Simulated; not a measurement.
Cs2CaBr4:
```cif
data_Br8Ca2Cs4
_chemical_formula_sum 'Cs4 Ca2 Br8'
_space_group_name_H-M_alt 'I4/mmm'
_space_group_IT_number 139
_space_group_name_Hall '-I 4 2'
_cell_length_a 5.71432
_cell_length_b 5.71432
_cell_length_c 18.16376
_cell_angle_alpha 90.000
_cell_angle_beta 90.000
_cell_angle_gamma 90.000
loop_
_atom_site_label
_atom_site_type_symbol
_atom_site_symmetry_multiplicity
_atom_site_Wyckoff_symbol
_atom_site_fract_x
_atom_site_fract_y
_atom_site_fract_z
_atom_site_occupancy
Cs1 Cs 4 e 0.00000 0.00000 0.35764 1
Ca1 Ca 2 a 0.00000 0.00000 0.00000 1
Br1 Br 4 e 0.00000 0.00000 0.15900 1
Br2 Br 4 c 0.00000 0.50000 0.00000 1
```
(The calculation used a cell of 7 atoms; values per cell refer to that cell.)

Relaxed at zero pressure with HSE06 in a plane-wave PAW code.

**Question.** The volume is raised by 3 % and shape and atoms relax at that volume. What pressure results, and how do the axes share the change?

**Answer.** -0.4 GPa; a 0.9 %, b 0.9 %, c 1.1 %; the energy rises by 2 meV/atom.

**Question.** The gap sampled on the k-mesh is 5.48 eV before. And after?

**Answer.** 5.40 eV.

**Question.** Give the new structure.

**Answer.** 
Space group I4/mmm (No. 139); a = b = 5.767 Å, c = 18.367 Å, α = β = γ = 90.00°

| atom | site | symmetry | x | y | z |
|---|---|---|---|---|---|
| Cs | 4e | 4mm | 0.0000 | 0.0000 | 0.3579 |
| Ca | 2a | 4/mmm | 0.0000 | 0.0000 | 0.0000 |
| Br | 4e | 4mm | 0.0000 | 0.0000 | 0.1578 |
| Br | 4c | mmm. | 0.0000 | 0.5000 | 0.0000 |

The phase is kept; no other phase was compared at this pressure.

The first step of the workflow began from a Materials Project structure, measured or hypothetical; the Crystallography Open Database copy checked does not list it. Its standing as an ambient phase is unchecked. The HSE06 relaxation kept the symmetry of its start; its stability against distortions is not shown here. Scalar-relativistic: spin–orbit coupling is off unless named, which matters more the heavier the elements.

Potentials: the later of the program's two PAW sets.
